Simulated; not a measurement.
A short materials screen. An acoustic mirror alternates quarter-wave layers of high and low impedance; the larger the ratio, the fewer layers.

bcc W serves as the reference. Each row is paired with the reference. Frequency 6 GHz, 4 pairs, polycrystalline averages.

Computed with a plane-wave PAW program. density: r²SCAN, relaxed cell; longitudinal speed: r²SCAN, elastic tensor, Hill average.

Runs started from generated or typed cells of the structure named: AlP; AlAs; bcc W; AlSb. Spin–orbit coupling is left out unless named.

```csv
crystal,density (g/cm³),v_l (km/s)
AlP (zinc blende),2.34,8.25
AlAs (zinc blende),3.70,6.06
"bcc W, reference",19.20,5.28
RbCl (rock salt),2.78,3.17
AlSb (zinc blende),4.19,4.86
NaBr (rock salt),3.25,3.53
BeO (wurtzite),3.03,12.15
```

Definitions used: Z = ρ v_l; layer = v_l/4f; ratio = larger Z over smaller Z; isolation ≈ 20 × 4 × log₁₀(ratio), up to a constant set by the substrate.

Question: Work out impedance, quarter wave, impedance ratio and isolation for AlSb.

Answer: 
- Z = 4.19 × 4.86 = 20.36 MRayl
- quarter wave: 4.86 km/s/(4 × 6 GHz) = 203 nm
- impedance ratio: larger of 20.36/101.38 and its inverse = 4.979
- isolation: 20 × 4 × log₁₀(4.979) = 56 dB

Question: Rank all rows by impedance ratio, highest first.

Answer: The same steps for every row:

| crystal | impedance (MRayl) | quarter wave (nm) | impedance ratio | isolation (dB) |
|---|---|---|---|---|
| AlP (zinc blende) | 19.31 | 344 | 5.250 | 58 |
| AlAs (zinc blende) | 22.42 | 253 | 4.522 | 52 |
| bcc W, reference | 101.38 | 220 | 1.000 | 0 |
| RbCl (rock salt) | 8.81 | 132 | 11.507 | 85 |
| AlSb (zinc blende) | 20.36 | 203 | 4.979 | 56 |
| NaBr (rock salt) | 11.47 | 147 | 8.839 | 76 |
| BeO (wurtzite) | 36.81 | 506 | 2.754 | 35 |

In order of impedance ratio, highest first: RbCl (11.507 ± 0.36), NaBr (8.839 ± 0.28), AlP (5.250 ± 0.17), AlSb (4.979 ± 0.16), AlAs (4.522 ± 0.14), BeO (2.754 ± 0.087). The ± follows from allowances picked for this note (density 1 %, longitudinal speed 3 %), carried to first order and added in quadrature, each row's own inputs moving alone; ≈ joins neighbours closer than their two ± added in quadrature.

Sputtered films are textured or amorphous and softer than these crystals; shear waves need a mirror of their own. Where several phases of a formula are at hand, those over 0.1 eV/atom above the lowest were not drawn (by r²SCAN where it compared them, else by the largest value; a layered or molecular lowest phase counts only with a dispersion term); other phases could lie lower still. Rows are a sample by related chemistry or structure, familiar materials first, kept where one row at least reaches a ratio of 2.5. Limits of the draw: impedance over 8 MRayl; for moduli and speeds, an anisotropy index under 2.5, no layered crystals; no unfamiliar magnets, and cubic perovskites only if shown or known to be stable. As a rule kept out of such tables: 4f compounds, open-shell compounds run without a Hubbard term, cells found unstable in the tests at hand, cells close to a higher symmetry, and runs set to a pressure or over 12 % in volume from the crystal's fullest run.
